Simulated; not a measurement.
**How far is this GaO3 from the hull?**

Method: DFT PBE, scalar-relativistic, plane waves, PAW. All cells share a 420 eV cutoff and Γ-centred k meshes spaced about 0.3 Å⁻¹ or finer (0.25 for metals, 2π included). Spin is collinear in cells that carry moments; the others ran without spin or lost their moments.

Energies over the elements count from the elements' standard structures at the same level (O₂ as a molecule), with no fitted energy shifts.

All energies are static (0 K, no zero-point motion). Weakly bound directions are ill-defined at this level, which has no dispersion term (GaO3 P2_1/m). Another magnetic order may lie lower.

The competitors are the elements and 2 reference phases of this chemical system (from databases or known types: Ga2O, Ga2O3), relaxed at the same level; other known phases may be missing.

The candidate was reached from: TiS3 type (P2_1/m).

```xyz
8
Lattice="3.8831 0.0000 0.0000 0.0000 3.1259 0.0000 -1.7614 0.0000 8.1228" Properties=species:S:1:pos:R:3 pbc="T T T"
Ga   -0.7981    0.7815    7.2353
Ga    2.9198    2.3444    0.8875
O     0.9766    2.3444    0.4419
O     1.1451    0.7815    7.6809
O    -0.7618    2.3444    5.9497
O     2.8835    0.7815    2.1731
O    -0.3187    0.7815    3.3354
O     2.4404    2.3444    4.7874
```

Question: Where does it stand against these competitors?

Answer: Not stable. Its formation energy is -0.784 eV/atom. The lowest competing mixture at this composition is this:

```tsv
phase	space group	source	share of atoms	ΔE_f (eV/atom)
O₂ gas	-	element	0.3750	0.000
Ga2O3	C2/m (No. 12)	Materials Project	0.6250	-1.823
```

The mixture lies at -1.139 eV/atom, and the candidate lies 0.35 eV/atom above it (0.36 eV/atom from unrounded values). The candidate matches no cell in the subsets of the Crystallography Open Database and the Materials Project at hand. Such a cell could exist only far from equilibrium. It holds O–O pairs (shortest 1.35 Å, as in superoxide). It carries parallel moments up to 0.5 μB.
